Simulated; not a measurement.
LiSn:
```
CELL_PARAMETERS angstrom
      5.16327     0.00000     0.00000
      0.00000     3.22821     0.00000
     -2.11764     0.00000     7.51302
ATOMIC_POSITIONS crystal
  Li 0.26247 0.50000 0.32822
  Li 0.73753 0.50000 0.67178
  Sn 0.24734 0.00000 0.66116
  Sn 0.75266 0.00000 0.33884
  Li 0.50000 0.50000 0.00000
  Sn 0.00000 0.00000 0.00000
```

Relaxed with PBE. Special points in fractions of this cell's reciprocal vectors: Γ (0.000, 0.000, 0.000); Z (0.000, 0.500, 0.000); D (0.000, 0.500, 0.500); B (0.000, 0.000, 0.500); A (-0.500, 0.000, 0.500); E (-0.500, 0.500, 0.500); C2 (-0.500, 0.500, 0.000); Y2 (-0.500, 0.000, 0.000).

List the band energies nearest the Fermi level at these points for DFT-PBE with PAW potentials.

In eV from the Fermi level; about four levels below and three above (degenerate sets whole), none deeper than 8.9 eV; points with the same levels are listed once.

```
k                     below           above
--  -----------------------  --------------
Γ   -2.81 -2.77 -2.04 -1.46  1.08 2.03 3.40
Z   -2.47 -2.37 -0.34 -0.34  0.39 0.74 2.68
D   -3.31 -1.24 -0.76 -0.33  1.14 1.34 2.12
B   -3.32 -2.97 -1.52 -1.17  0.29 0.87 2.10
A   -7.49 -4.29 -2.75 -2.70  0.03 0.56 4.05
E   -2.56 -2.43 -0.64 -0.46  1.84 2.31 2.64
C2  -2.77 -2.54 -0.95 -0.71  1.97 2.50 2.87
Y2  -7.89 -4.29 -3.06 -2.84  0.78 0.97 3.38
```

Space group P2/m. The workflow started from an entry of the Crystallography Open Database (COD). Whether it is the stable phase at ambient conditions was not checked. Symmetry was held in the PBE relaxation; whether a distortion lowers the energy is not shown. Spin–orbit coupling is left out wherever it is not named.

Potentials: the later of the program's two PAW sets.
